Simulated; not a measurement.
## ScHg: strain energy, fitted

ScHg, Pm-3m, a = 3.499 Å. The structure is a COD entry; whether it is the stable form wasn't checked. The program: r2SCAN, PAW, 500 eV, Γ-centred 16×16×16 mesh on 2 atoms, Gaussian smearing 0.10 eV; no spin polarisation. Series: shear of c along a, cell held, atoms fixed by symmetry; x is the strain in per cent (engineering shear). y is the free energy over the unstrained cell, V0 = 21.413 Å³/atom. Symmetry makes y even in x.

| x (%) | y (meV/atom) |
| --- | --- |
| 0.0 | 0.00 |
| 2.0 | 1.44 |
| 4.0 | 5.72 |
| 6.0 | 12.76 |
| 8.0 | 22.49 |
| 12.0 | ? |

Task: Fit y = c2 x² + c4 x⁴ to the other rows, turn c2 into a modulus, and predict the missing energy.

Result: Least squares on the rows shown. y = 0.35887 x² − 0.00011713 x⁴. In eV per unit strain² c2 is 3.589; this is the shear stiffness (E = ½ C V0 γ²): 2 × 3.589 × 160.2 / (21.413) = 54 GPa. At x = 12.0 the fit asked for gives 49.25 meV/atom. The run gave 49.85 meV/atom, so the fit is 0.60 meV/atom too low, 1.2 % of the span of the series, against an rms of 0.006 meV/atom on the fitted rows. The row lies outside the fitted range. With a term in x⁶ added, a fit to the same known rows predicts 50.55 meV/atom, which misses by about as much or more on the other side: the known rows don't fix the higher terms.

Spin–orbit coupling is left out, which can shift energies with elements as heavy as these.

Timing: 6 of the runs behind this (r2SCAN single point; inputs of 2 atoms) took 17 to 98 s of wall time each (median 94 s), on one thread of Arm Neoverse V1 or Arm Neoverse V2. Launch command: `dft run input.yaml --threads 1 --pin off --max-ram 2560MiB --backend cpu --events-out ev --progress --plain --runs-dir out`. The hosts were shared, and the program was a development build.
